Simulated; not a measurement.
Interlayer sliding in a free bilayer taken from bulk CdI$_{2}$ (CdI2 type): the upper half of the atoms below is shifted in the plane.

```xyz
6
Lattice="4.2423 0.0000 0.0000 2.1211 3.6739 0.0000 0.0000 0.0000 25.2856" Properties=species:S:1:pos:R:3 pbc="T T T"
I      4.2423     2.4493     7.4764
Cd     0.0000     0.0000     9.2162
I      2.1211     1.2246    10.9496
I      4.2423     2.4493    14.3360
Cd     0.0000     0.0000    16.0694
I      2.1211     1.2246    17.8092
```

In-plane vectors a = (4.242, 0.000) Å, b = (2.121, 3.674) Å, area 15.59 Å². The shift is s times the vector a + b (length 7.348 Å), so s = 1 restores the start. Atoms relax along the normal only. γ = [E(shift) − E(0)] / area.

Method: PBE-D3(BJ) (plane waves to 420 eV, PAW, scalar-relativistic). k mesh 9×9×1 (Γ-centred), Fermi-Dirac smearing 0.05 eV. E is the zero-smearing estimate. CdI2 was relaxed with its symmetry unable to fall. Spin-orbit coupling is left out, though I is heavy. The PAW data are the program's earlier set. The zero of γ is zero shift.

| s | γ (mJ/m²) |
|---|---|
| 0.000 | 0 |
| 0.083 | 11 |
| 0.167 | 20 |
| 0.250 | 14 |
| 0.333 | 5 |
| 0.417 | 23 |
| 0.500 | 54 |
| 0.583 | 72 |
| 0.667 | 77 |
| 0.750 | 72 |
| 0.833 | 53 |
| 0.917 | 20 |

Task: Does γ have a local minimum between the ends of the line, and at which s?

Result: s = 0.333.

Task: Which barrier is met on the easier way from s = 0 (or 1) to s = 0.333?

Result: 20 mJ/m².

Task: By a periodic cubic spline through the points, what shear stress does the steepest rise of γ from s = 0 correspond to?

Result: 0.26 GPa. A slope of 1 mJ/m² per Å is 0.01 GPa.

(The slope of γ gives the shear force per area between the displaced halves; near zero shift its curvature is an elastic stiffness.)
